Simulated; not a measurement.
Crystals of one space group, with the same sites and like axis ratios (I4_1md), relaxed and computed with PBE (plane waves, PAW).

```
crystal  a (Å)  V (Å³/atom)                               spin order and moments (μB)  ΔH_f (eV/atom)  B₀ by P(V) fit (GPa)
-------  -----  -----------  --------------------------------------------------------  --------------  --------------------
VSi      3.253        14.44  ferromagnetic; net 0.11 per atom; largest site about 0.2           -0.10                   141
WN       2.892        10.32                                        not spin-polarised           -0.11                   372
SiW      3.367        15.19                                        not spin-polarised           -0.10                   213
GeW      3.445        16.31                                        not spin-polarised            0.21                   195
```

Spin orders computed, not proven ground states: VSi, I4_1md (V on 4a, Si on 4a) ferromagnetic. Constructed cells (a structure type filled with these elements, in neither database checked): VSi, I4_1md (V on 4a, Si on 4a); WN, I4_1md (W on 4a, N on 4a); SiW, I4_1md (W on 4a, Si on 4a); GeW, I4_1md (W on 4a, Ge on 4a). All cells were relaxed under the symmetry of their starts (and spin orders); stability against distortions was not tested throughout. Rows with no word on spin ran without spin polarisation. Spin–orbit coupling is left out wherever it is not named.

Potentials: the later of the program's two PAW sets.

Formation energies count from the lowest solids of the elements computed at the same level, not from gases.
